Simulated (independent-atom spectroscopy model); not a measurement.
## ErInPt₄: electron backscattering and penetration

Material: ErInPt₄, density 15.862 g/cm³ (from a DFT-relaxed cell). Monte Carlo simulation with 6000 electron tracks, free-atom Dirac elastic cross sections and the Joy-Luo stopping power; no straggling, secondaries or channelling.

Beam tilt 70° from the normal.

| beam (keV) | backscatter coefficient | mean exit energy / beam energy | depth holding 99 % of tracks (nm) | median deposition depth (nm) | radius holding 90 % of exits (nm) |
| --- | --- | --- | --- | --- | --- |
| 5 | 0.65 | 0.82 | 68 | 16 | 40 |
| 25 | 0.69 | 0.86 | 770 | 200 | 400 |
| 30 | 0.70 | 0.86 | 1100 | 280 | 540 |

Run: 1.2 s of CPU time on 1 thread of Intel(R) Xeon(R) Processor @ 2.60GHz (shared host), peak memory 0.87 GiB.
